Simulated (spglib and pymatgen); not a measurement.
## EuS in Fm-3m

Space group Fm-3m (No. 225); a = b = c = 5.882 Å, α = β = γ = 90.00°

```tsv
atom	site	symmetry	x	y	z
Eu	4a	m-3m	0.0000	0.0000	0.0000
S	4b	m-3m	0.5000	0.5000	0.5000
```

All Eu atoms are moved by 0.15 Å along [110], the rest is kept.

What space group results, and how do the sites split?

Orthorhombic, point group mm2 (order 4, from 48), Pearson symbol oI4. Sites in one of the equivalent settings:

Space group Imm2 (No. 44); a = c = 4.1595 Å, b = 5.8825 Å, α = β = γ = 90.00°

| atom | site | symmetry | x | y | z |
|---|---|---|---|---|---|
| Eu | 2a | mm2 | 0.0000 | 0.0000 | 0.0361 |
| S | 2b | mm2 | 0.0000 | 0.5000 | 0.0000 |

Structure: Materials Project mp-20587, relaxed with DFT. Analysis: spglib and pymatgen, 0.01 Å.
